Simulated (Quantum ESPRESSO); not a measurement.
## How field gradients follow strain in InP (F-43m)

```
CELL_PARAMETERS angstrom
      0.00000     2.95197     2.95197
      2.95197     0.00000     2.95197
      2.95197     2.95197     0.00000
ATOMIC_POSITIONS crystal
  In 0.00000 0.00000 0.00000
  P  0.25000 0.25000 0.25000
```
The geometry is a computed Materials Project entry, not a measured one. It is InP in F-43m. Stability against distortions was not tested.

The last row's change in full: strained by +2 % along the cube axis and by -1 % across it, fractional positions kept; the other rows go along the same path.

Method: field gradients by the PAW reconstruction of the field gradient on a scalar-relativistic PBE ground state (a modified build of Quantum ESPRESSO, JTH datasets), 20 Ha, k-mesh 7×7×7 through Γ. Values are those of the named site's first atom. Cores are frozen. The structure is static (0 K, no zero-point motion).

Unchanged cell: Vzz In (a.u.) = 0.000, Vzz P (a.u.) = 0.000.

Problem. How do these values move along the path (axial strain (%): -2, -1, +1, +2)?

Solution. 
```json
[
 {"axial strain (%)": "-2", "Vzz In (a.u.)": "0.108", "Vzz P (a.u.)": "-0.037"},
 {"axial strain (%)": "-1", "Vzz In (a.u.)": "0.053", "Vzz P (a.u.)": "-0.019"},
 {"axial strain (%)": "0", "Vzz In (a.u.)": "0.000", "Vzz P (a.u.)": "0.000"},
 {"axial strain (%)": "+1", "Vzz In (a.u.)": "-0.052", "Vzz P (a.u.)": "0.020"},
 {"axial strain (%)": "+2", "Vzz In (a.u.)": "-0.104", "Vzz P (a.u.)": "0.040"}
]
```

As single numbers, gradients under 0.02 a.u. lie near what cutoff and mesh leave (some 0.003 a.u. in our sweeps); these rows share cutoff and mesh counts, so their differences are steadier.
